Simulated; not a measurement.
NbP (NbAs type, space group I4_1md)

```
CELL_PARAMETERS angstrom
     -1.66024     1.66024     5.64375
      1.66024    -1.66024     5.64375
      1.66024     1.66024    -5.64375
ATOMIC_POSITIONS crystal
  Nb 0.99913 0.99913 0.00000
  Nb 0.74913 0.24913 0.50000
  P  0.41687 0.41687 0.00000
  P  0.16687 0.66687 0.50000
```

The slice is a (001) plane (indices of the conventional cell) through the point (0.999, 0.999, 0.000) (fractional), spanned by u = [101] and v = [011] in vectors of this cell: u (3.32 Å) and v (3.32 Å, at 90° to u). It covers one period; positions are fractions (u, v).

Level of theory: PBEsol (plane waves to 420 eV, PAW, scalar-relativistic). k mesh 20×20×20. Inside the PAW spheres the values are not all-electron values, and peaks at nuclei hang on which shells count as valence. At this level the bands of NbP touch or barely overlap. NbP is run without spin polarisation. NbP was placed on the NbAs prototype, the structure that it is known to take. NbP was relaxed with its symmetry unable to fall.

Problem. Sketch the electrostatic potential energy of an electron, from the cell's mean on this plane as a map.

Solution. 
```
|xxxxxxxxxx0147899987410xxxxxxxxx|
|xxxxxxxxxx0157899987510xxxxxxxxx|
|xxxxxxxxxx0257899987520xxxxxxxxx|
|xxxxxxxxx003679999976300xxxxxxxx|
|xxxxxxxxx014689999986410xxxxxxxx|
|xxxxxxxx00257899999875200xxxxxxx|
|xxxxxxx0014578899988754100xxxxxx|
|xxxxxx001356778888877653100xxxxx|
|xxxx0001345667777777665431000xxx|
|00000023456666655566666543200000|
|00112345666655444445566665432110|
|34445566666543322233456666655444|
|666677777654321xxx12345677777666|
|77888888765431xxxxx1345678888887|
|8888888876542xxxxxxx245678888888|
|9999998876532xxxxxxx235678899999|
|8888888876542xxxxxxx245678888888|
|77888888765431xxxxx1345678888887|
|666677777654321xxx12345677777666|
|34445566666543322233456666655444|
|00112345666655444445566665432110|
|00000023456666655566666543200000|
|xxxx0001345667777777665431000xxx|
|xxxxxx001356778888877653100xxxxx|
|xxxxxxx0014578899988754100xxxxxx|
|xxxxxxxx00257899999875200xxxxxxx|
|xxxxxxxxx014689999986410xxxxxxxx|
|xxxxxxxxx003679999976300xxxxxxxx|
|xxxxxxxxxx0257899987520xxxxxxxxx|
|xxxxxxxxxx0157899987510xxxxxxxxx|
|xxxxxxxxxx0147899987410xxxxxxxxx|
|xxxxxxxxxx0047899987400xxxxxxxxx|
```
Scale: ten equal steps from 3.00 (start of '0') to 11.58 (end of '9'), in the order '0123456789'. Values: electrostatic potential energy of an electron, from the cell's mean, in eV. The map has 32 points along u (one character each, u = 0 at the left) and 32 along v (v = 0 in the bottom row). Points within 1 Å of a nucleus are blanked (x), as the pseudised field means little there. Values under 3 eV are set to 3. The zero, the cell's mean, hangs on the PAW cores.
